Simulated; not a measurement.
Mg$_{2}$NF in space group I4_1/amd (No. 141; Mg on 8e, N on 4a, F on 4b) at seven volumes, the unnamed program at the PBEsol level (PAW), shape and atoms relaxed at each. One row is withheld.

```
V (Å³/atom)  P (GPa)  gap on the k-mesh (eV)
-----------  -------  ----------------------
9.998          11.08                    2.53
10.328          6.90                    2.42
10.657          3.22                    2.30
10.987          0.01                    2.19
11.316         -2.83                    2.08
11.646             ?                       ?
11.976         -7.46                    1.85
```

**Question.** Fit the shown pressures and predict the withheld one.

**Answer.** Third-order Birch–Murnaghan: P = (3/2)B₀(x^(7/2) − x^(5/2))[1 + (3/4)(B′ − 4)(x − 1)] with x = (V₀/V)^(2/3). Least squares on the six rows gives V₀ = 10.987 Å³/atom, B₀ = 100.3 GPa, B′ = 3.38. At V = 11.646, x = 0.9619 and P = -5.29 GPa. The run itself gave -5.30 GPa.

**Question.** Do the same for the gap.

**Answer.** A parabola in y = ln(V/V₀) gives E_g = 2.19 + (-3.8)y + (-2)y² eV; at y = 0.0583 that is 1.96 eV. The run gave 1.97 eV.

The workflow started from a Materials Project entry (that database holds measured and hypothetical structures alike); the Crystallography Open Database files this formula in space group No. 141, but the cells were not matched. Whether it is the stable phase at ambient conditions was not checked. The PBEsol relaxation kept the symmetry of its start; whether a distortion lowers the energy is not shown.

Potentials: the later of the program's two PAW sets.
